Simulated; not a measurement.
GaN:
```cif
data_Ga4N4
_chemical_formula_sum 'N4 Ga4'
_space_group_name_H-M_alt 'Fm-3m'
_space_group_IT_number 225
_space_group_name_Hall '-F 4 2 3'
_cell_length_a 4.21935
_cell_length_b 4.21935
_cell_length_c 4.21935
_cell_angle_alpha 90.000
_cell_angle_beta 90.000
_cell_angle_gamma 90.000
loop_
_atom_site_label
_atom_site_type_symbol
_atom_site_symmetry_multiplicity
_atom_site_Wyckoff_symbol
_atom_site_fract_x
_atom_site_fract_y
_atom_site_fract_z
_atom_site_occupancy
N1 N 4 a 0.00000 0.00000 0.00000 1
Ga1 Ga 4 b 0.50000 0.50000 0.50000 1
```
(The calculation used a cell of 2 atoms; values per cell refer to that cell.)

Relaxed with PBEsol. The unnamed program at the PBEsol level (PAW) gives a gap of 0.54 eV.

**Question.** What gap does HSE06 give on the same cell (PAW)?

**Answer.** 1.89 eV, 1.34 eV more. The hybrid was solved on a coarser mesh and at special points; its gap is the smallest among all of these.

```csv
k,v1 PBEsol,c1 PBEsol,v1 HSE06,c1 HSE06
Γ,-0.54,2.27,[?],[?]
X,-3.11,0.54,-3.30,1.89
L,-0.18,4.61,[?],[?]
W,-4.70,5.11,[?],[?]
K,-2.17,3.13,[?],[?]
```

**Question.** Top valence (v1) and lowest conduction level (c1) in eV from each method's valence maximum (which need not be a listed point): supply the withheld HSE06 values.

**Answer.** 
- W, v1 HSE06: -4.81
- W, c1 HSE06: 6.65
- L, v1 HSE06: -0.22
- L, c1 HSE06: 5.95
- K, v1 HSE06: -2.31
- K, c1 HSE06: 4.54
- Γ, v1 HSE06: -0.53
- Γ, c1 HSE06: 3.59

Cost on shared cores: the PBEsol run (SCF on a 11×11×11 mesh, then bands and DOS) about 6 core-seconds (a rough figure), the HSE06 run (SCF on 8×8×8, then a few points) around 50 core-seconds (rough); the tasks are unlike.

This is a known high-pressure phase of the composition, computed here at zero pressure and temperature. The cell was relaxed with PBEsol under the symmetry of its start; phonons on a q-mesh show no instability. Spin–orbit coupling is left out wherever it is not named.

Potentials: the later of the program's two PAW sets.
